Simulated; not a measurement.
A starting guess for GePt:

```yaml
crystal:
  lattice:
    - [-1.69069, 1.69069, 5.72383]
    - [1.69069, -1.69069, 5.72383]
    - [1.69069, 1.69069, -5.72383]
  atoms:
    - { symbol: Pt, position: [0.50000, 0.50000, 0.00000] }
    - { symbol: Pt, position: [0.25000, 0.75000, 0.50000] }
    - { symbol: Ge, position: [0.91600, 0.91600, 0.00000] }
    - { symbol: Ge, position: [0.66600, 0.16600, 0.50000] }
```

**Question.** What pressure and largest force component does DFT-PBE with PAW potentials find here?

**Answer.** 8.9 GPa and 0.12 eV/Å.

**Question.** Cell and atoms are relaxed under the start's symmetry. What changes?

**Answer.** The volume grows by 6.2 % and the energy changes by -54 meV/atom; space group I4_1md. Structure at the end of this first relaxation, on a coarse k-mesh:
```yaml
crystal:
  lattice:
    - [-1.60982, 1.60982, 6.70754]
    - [1.60982, -1.60982, 6.70754]
    - [1.60982, 1.60982, -6.70754]
  atoms:
    - { symbol: Pt, position: [0.50532, 0.50532, 0.00000] }
    - { symbol: Pt, position: [0.25532, 0.75532, 0.50000] }
    - { symbol: Ge, position: [0.91068, 0.91068, 0.00000] }
    - { symbol: Ge, position: [0.66068, 0.16068, 0.50000] }
```

A made-up cell: these elements were put on the sites of a structure type; neither database checked (COD, Materials Project) lists it. COD files the formula under space group No. 62, so this cell is another polymorph or a model. Its standing as an ambient phase is unchecked. Symmetry was held in the PBE relaxation; its stability against distortions is not shown here. The run is not spin-polarised. Scalar-relativistic: spin–orbit coupling is off unless named, which matters more the heavier the elements.

Potentials: the later of the program's two PAW sets.
